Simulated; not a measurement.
A starting guess for TeO2:

```xyz
3
Lattice="0.0000 2.6235 2.6235 2.6235 0.0000 2.6235 2.6235 2.6235 0.0000" Properties=species:S:1:pos:R:3 pbc="T T T"
Te     0.0000     0.0000     0.0000
O      1.3118     1.3118     1.3118
O      3.9353     3.9353     3.9353
```

### Question
What pressure does the unnamed program at the r²SCAN level (PAW) find here?

### Answer
10.1 GPa.

### Question
Cell and atoms are relaxed under the start's symmetry. What changes?

### Answer
The volume grows by 5.1 % and the energy changes by -19 meV/atom; space group Fm-3m. Structure at the end of this first relaxation, on an 8×8×8 k-mesh:
```xyz
3
Lattice="0.0000 2.6677 2.6677 2.6677 0.0000 2.6677 2.6677 2.6677 0.0000" Properties=species:S:1:pos:R:3 pbc="T T T"
Te     0.0000     0.0000     0.0000
O      1.3338     1.3338     1.3338
O      4.0015     4.0015     4.0015
```

A made-up cell: these elements were put on the sites of a structure type; neither database checked (COD, Materials Project) lists it. COD files the formula under space group No. 19, 61, 92, 136, so this cell is another polymorph or a model. Whether it is the stable phase at ambient conditions was not checked. The r²SCAN relaxation kept the symmetry of its start; whether a distortion lowers the energy is not shown. Spin–orbit coupling is left out wherever it is not named.

Potentials: the later of the program's two PAW sets.
